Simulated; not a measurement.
LiF (rock salt, space group No. 225), PBEsol in a plane-wave PAW code: ε∞ = 2.09, cell volume 16.08 Å³. Infrared-active transverse modes:

| ω_TO (cm⁻¹) | oscillator strength S_xx (e²/amu) |
|---|---|
| 299.5 | 0.2161 |

Task: Compute the static dielectric constant.

Result: Each mode adds (4.921e7/V) S/ω²: 7.37. So ε0 = 9.46.

Task: What LO frequency does the Lyddane–Sachs–Teller relation give?

Result: ω_LO = ω_TO √(ε0/ε∞) = 637 cm⁻¹.

Space group Fm-3m (rock salt). The cell was relaxed with PBEsol under the symmetry of its start; phonons on a q-mesh show no instability.

Potentials: the earlier of the program's two PAW sets. The files were generated under PBE; for other functionals the program regenerates the frozen cores, and for LDA and PBEsol the local potential too.
